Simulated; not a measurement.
Input:

Input:
```yaml
crystal:
  lattice:
    - [2.1073778072, 1.2166951442, 17.2088207385]
    - [-2.1073778072, 1.2166951442, 17.2088207385]
    - [0.0, -2.4333902885, 17.2088207385]
  atoms:
    - { symbol: Te, position: [0.0, 0.0, 0.0] }
    - { symbol: Ge, position: [0.6997635516, 0.6997635516, 0.6997635516] }
    - { symbol: Te, position: [0.398760322, 0.398760322, 0.398760322] }
    - { symbol: Sb, position: [0.1043560572, 0.1043560572, 0.1043560572] }
    - { symbol: Te, position: [0.8045615018, 0.8045615018, 0.8045615018] }
    - { symbol: Te, position: [0.1954384982, 0.1954384982, 0.1954384982] }
    - { symbol: Sb, position: [0.8956439428, 0.8956439428, 0.8956439428] }
    - { symbol: Te, position: [0.601239678, 0.601239678, 0.601239678] }
    - { symbol: Ge, position: [0.3002364484, 0.3002364484, 0.3002364484] }
kpoints:
  mp_grid: { grid: [8, 8, 8] }
  band_path:
    path:
      - [[0.0, 0.0, 0.0], [0.5, 0.5, 0.5], [0.830000834, 0.169999166, 0.5]]  # Γ-T-H_2
      - [[0.5, -0.169999166, 0.169999166], [0.5, 0.0, 0.0], [0.0, 0.0, 0.0], [0.334999583, -0.334999583, 0.0]]  # H_0-L-Γ-S_0
      - [[0.665000417, 0.0, 0.334999583], [0.5, 0.0, 0.5], [0.0, 0.0, 0.0]]  # S_2-F-Γ
      - [VBM, CBM]
    npoints: 16
basis: { xc_grid: 2 }
hamiltonian:
  xc: pbe
  dispersion: d3bj
  pseudopotentials: { paw: { folder: ./paw }, kind: paw }
scf:
  n_extra_bands: 18
  convergence: { dr2_threshold: 0.0000000001 }
  occupations: { method: fixed }
checkpoint: { write: static.run }
output:
  forces: true
  stress: true
  eigenvalues: true
  cutoff_correction: 700 eV
  dos:
    e_range: [-15.0, 12.0]
    de: 0.05
    nscf_kmesh: { grid: [12, 12, 12] }
    projected: { site_lists: { cell: [Ge, Sb, Te] } }
```

Output (shortened):

```
basis.fft_grid_basis auto: the FFT boxes are laid along the combinations [[1, 0, -1], [0, 1, -1], [0, 0, 1]] of the cell's own vectors, 4.215, 4.215 and 17.380 …
Pseudopotential: Te, paw, valence charge 16
Pseudopotential: Ge, paw, valence charge 14
Pseudopotential: Sb, paw, valence charge 15
Functional definition: PBE
Crystal: 9 atoms, lattice volume = 264.744 Å³
Basis set: ecut = 420 eV, 5127 PW (Γ), FFT grids on a1−a3, a2−a3, a3, exchange–correlation on 60×60×240 points (8 copies of the dense FFT grid, shifted against one another)
Bands: 87, of which v1, the nominal top of the filled ones, is band 69 counted from 1 (68 counted from 0)
Symmetry: 12 space group operations
Space group: R-3m (ITA 166), of the structure as read, at distance tolerance 6.4e-5 Å
k-points: 65 of 512
SCF iter   1: F=—  HF=-56464.659997 eV  |F-HF|=—  |Δ(HF+E_count)|=         —  Δρ=1.59e-2  dr2=1.10e1  ethr=3.10e-3  ⟨swp⟩=4.9  Hψ=18307  notcnv=0  defer=1006
preconditioner: auto → Resta (q_TF=auto, 2.448 Å⁻¹)
SCF iter   2: F=—  HF=-56465.554981 eV  |F-HF|=—  |Δ(HF+E_count)|=   8.95e-1  Δρ=1.93e-2  dr2=3.29e1  ethr=3.10e-3  ⟨swp⟩=3.0  Hψ=7397  notcnv=0  defer=887  recentre
SCF iter   3: F=—  HF=-56464.158653 eV  |F-HF|=—  |Δ(HF+E_count)|=    1.40e0  Δρ=1.02e-2  dr2=1.53e0  ethr=3.10e-3  ⟨swp⟩=2.8  Hψ=7198  notcnv=0  defer=981
SCF iter   4: F=—  HF=-56464.090569 eV  |F-HF|=—  |Δ(HF+E_count)|=   6.81e-2  Δρ=4.32e-3  dr2=1.06e-1  ethr=1.11e-3  ⟨swp⟩=2.0  Hψ=6711  notcnv=0  defer=1025
SCF iter   5: F=—  HF=-56464.099801 eV  |F-HF|=—  |Δ(HF+E_count)|=   9.23e-3  Δρ=2.55e-3  dr2=9.23e-2  ethr=7.68e-5  ⟨swp⟩=3.0  Hψ=6400  notcnv=0  defer=1040
SCF iter   6: F=—  HF=-56464.086938 eV  |F-HF|=—  |Δ(HF+E_count)|=   1.29e-2  Δρ=7.17e-4  dr2=3.88e-3  ethr=6.69e-5  ⟨swp⟩=2.8  Hψ=6086  notcnv=0  defer=1040
SCF iter   7: F=—  HF=-56464.086954 eV  |F-HF|=—  |Δ(HF+E_count)|=   1.65e-5  Δρ=1.63e-4  dr2=1.02e-4  ethr=2.81e-6  ⟨swp⟩=2.1  Hψ=6189  notcnv=0  defer=1040
SCF iter   8: F=—  HF=-56464.087040 eV  |F-HF|=—  |Δ(HF+E_count)|=   8.61e-5  Δρ=7.40e-5  dr2=3.09e-5  ethr=7.41e-8  ⟨swp⟩=2.0  Hψ=7271  notcnv=0  defer=1022
SCF iter  16: F=-56464.086910 eV  HF=-56464.086910 eV  |F-HF|=7.28e-12  |Δ(HF+E_count)|=    0.00e0  Δρ=2.45e-8  dr2=3.15e-12  ethr=1.00e-12  ⟨swp⟩=2.7  Hψ=15493  notcnv=0
SCF 1 converged in 16 iterations: F = -56464.086910 eV  dr2 = 3.15e-12
NSCF: frozen V_eff on 32 k-points
NSCF: frozen V_eff on 32 k-points
NSCF: frozen V_eff on 32 k-points
NSCF: frozen V_eff on 13 k-points
NSCF: frozen V_eff on 30 k-points
NSCF: frozen V_eff on 31 k-points
NSCF: frozen V_eff on 32 k-points
NSCF: frozen V_eff on 32 k-points
NSCF: frozen V_eff on 14 k-points
NSCF: frozen V_eff on 22 k-points
NSCF: frozen V_eff on 21 k-points
NSCF: frozen V_eff on 14 k-points
NSCF: frozen V_eff on 6 k-points
NSCF: frozen V_eff on 6 k-points
NSCF: frozen V_eff on 14 k-points
NSCF: frozen V_eff on 8 k-points
NSCF: frozen V_eff on 14 k-points
NSCF: frozen V_eff on 6 k-points
NSCF: frozen V_eff on 132 k-points
NSCF: frozen V_eff on 189 k-points
SCF converged after 16 iterations
Free energy (F): -56464.086910 eV
Harris-Foulkes:  -56464.086910 eV  (|F-HF|=7.28e-12)
Internal energy: -56464.086910 eV  (E = F + TS)
E sigma→0 (E₀):  -56464.086910 eV
Estimated correction to a cutoff of 700 eV: -0.007982 eV
Fermi energy:    9.771424 eV
--- Per-component energies (eV) ---
  E_band       = -1876.690079
  E_kinetic    = 1367.246941
  E_local      = -16339.245635  (includes V_loc(G=0)·N_el)
  E_nonlocal   = 1529.652556
  E_hartree    = 7815.457903
  E_xc         = -955.891204
  E_vxc        = -823.628057  (∫ρ·V_xc dr)
  E_paw        = -36450.081347  (= ΣΔE_a)
  E_vpaw       = -3241.632494  (= ΣTr[D̂ρ^β])
  E_aug_tail   = 0.000730  (compensation charges beyond the density's cutoff)
  E_ewald      = -13427.381304
  E_disp       = -3.845550  (pairwise vdW)
  E_smearing   =  0.000000  (= −TS)
  E_closure    = 0.000000  (closes the sum)
  Σ components = -56464.086910   (vs F -56464.086910, Δ=0.00e0)
  [band-id]    e_kinetic+e_local+e_nonlocal+2·e_hartree+e_vxc+e_vpaw+e_augmentation_tail = -1876.690153   (vs E_band -1876.690079, Δ=-7.47e-5)
--- Forces (eV/Å), atoms counted from 1 ---
  atom   1  Te     0.00000000     0.00000000     0.00000000
  atom   2  Ge     0.00000000     0.00000000    -0.00128759
  atom   3  Te     0.00000000     0.00000000    -0.00064058
  atom   4  Sb     0.00000000     0.00000000     0.00202729
  atom   5  Te     0.00000000     0.00000000     0.00045919
  atom   6  Te     0.00000000     0.00000000    -0.00045919
  atom   7  Sb     0.00000000     0.00000000    -0.00202729
  atom   8  Te     0.00000000     0.00000000     0.00064058
  atom   9  Ge     0.00000000     0.00000000     0.00128759
  max |Σ_I F_I| component: 1.45e-18 eV/Å
--- Stress (GPa, compression-positive) ---
        0.005328       0.000000       0.000000
        0.000000       0.005328       0.000000
        0.000000       0.000000       0.002394
  P = ⅓ Tr σ = 0.0044 GPa (0.044 kbar)
--- Band table (eV; the first three rows and the last of 65) ---
  k-point 0: bands = ["-27.4068", "-27.4068", "-27.4060", "-27.4060", "-27.4022", "-27.4022", "-27.3986", "-27.3986", "-27.3985", "-27.3984", "-27.2954", "-27.2954", "-27.2911", "-27.2911", "-27.2911", "-27.2911", "-27.2726", "-27.2726", "-27.2726", …
  k-point 1: bands = ["-27.4068", "-27.4066", "-27.4060", "-27.4058", "-27.4022", "-27.4022", "-27.3992", "-27.3986", "-27.3983", "-27.3980", "-27.2952", "-27.2952", "-27.2912", "-27.2912", "-27.2911", "-27.2911", "-27.2726", "-27.2725", "-27.2723", …
  k-point 2: bands = ["-27.4068", "-27.4060", "-27.4059", "-27.4052", "-27.4023", "-27.4022", "-27.3998", "-27.3985", "-27.3978", "-27.3974", "-27.2949", "-27.2949", "-27.2914", "-27.2914", "-27.2912", "-27.2912", "-27.2725", "-27.2725", "-27.2715", …
  k-point 64: bands = ["-27.4068", "-27.4068", "-27.4060", "-27.4060", "-27.4022", "-27.4022", "-27.3986", "-27.3986", "-27.3985", "-27.3984", "-27.2954", "-27.2954", "-27.2911", "-27.2911", "-27.2911", "-27.2911", "-27.2726", "-27.2726", "-27.2726", …
```

Cost: roughly 9 core-minutes on shared cores.

The start of the workflow was typed in or built on a structure type; neither database checked (COD, Materials Project) lists it. It is not the phase usual at ambient conditions (space group No. 164). The PBE+D3(BJ) relaxation kept the symmetry of its start; its stability against distortions is not shown here. Scalar-relativistic: spin–orbit coupling is off unless named, which matters more the heavier the elements.

Potentials: the earlier of the program's two PAW sets.

The program is a plane-wave DFT code.
